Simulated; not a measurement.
SiGe:
```
SiGe
1.0
    1.96198     1.13275     6.39888
   -1.96198     1.13275     6.39888
    0.00000    -2.26550     6.39888
Si Ge
2 2
Cartesian
  0.00000   0.00000  18.02206
  0.00000   0.00000   1.17458
  0.00000   0.00000   8.36945
  0.00000   0.00000  10.82719
```

Relaxed with r²SCAN. Special points in fractions of this cell's reciprocal vectors: Γ (0.000, 0.000, 0.000); T (0.500, 0.500, 0.500); H2 (0.812, 0.188, 0.500); H0 (0.500, -0.188, 0.188); L (0.500, 0.000, 0.000); S0 (0.344, -0.344, 0.000); S2 (0.656, 0.000, 0.344); F (0.500, 0.000, 0.500).

### Question
List the band energies nearest the valence-band maximum at these points for r²SCAN (plane waves, PAW).

### Answer
In eV from the valence-band maximum; about four levels below and three above (degenerate sets whole), none deeper than 8.9 eV; points with the same levels are listed once.

```csv
k,below,above
Γ,-1.38 -1.38 -0.03 0.00 0.00,1.24 2.16 2.72 2.72
T,-0.87 -0.87 -0.87 -0.87,1.67 1.71 3.71 3.71
H2,-4.35 -4.34 -2.62 -2.45,1.77 2.42 5.52
L,-3.80 -3.71 -2.47 -2.39,1.73 1.78 4.80
S0,-4.61 -4.15 -2.79 -2.39,1.63 3.63 3.74
F,-3.13 -3.12 -1.38 -1.36,0.65 1.00 1.58
```

Space group R-3m. The start of the workflow was typed in or built on a structure type; neither database checked (COD, Materials Project) lists it. Its standing as an ambient phase is unchecked. Symmetry was held in the r²SCAN relaxation; its stability against distortions is not shown here. Scalar-relativistic: spin–orbit coupling is off unless named, which matters more the heavier the elements.

Potentials: the earlier of the program's two PAW sets. The files were generated under PBE; for other functionals the program regenerates the frozen cores, and for LDA and PBEsol the local potential too.
